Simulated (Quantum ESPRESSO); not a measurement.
Space group P4₂/nmc, origin choice 1 (No. 137); a = 3.488 Å, b = 3.488 Å, c = 10.826 Å, α = 90.00°, β = 90.00°, γ = 90.00°

```tsv
atom	site	symmetry	x	y	z
S	4d	2mm.	0.5000	0.0000	0.1315
Ge	2b	-4m2	0.0000	0.0000	0.5000
```

Cell and atoms were relaxed with PBE+D3(BJ) from Materials Project entry mp-1071032, within its symmetry.

What does norm-conserving PBEsol (Quantum ESPRESSO, 78 Ry, with spin-orbit coupling) give for the electronic structure near the Fermi level?

The PBEsol gap is indirect, 0.94 eV, from 80 % of the way from Z to R to Γ; the smallest direct gap is 1.11 eV. 

The structure is a Materials Project entry; no match was found in the copy of COD used, and its stability was not checked.
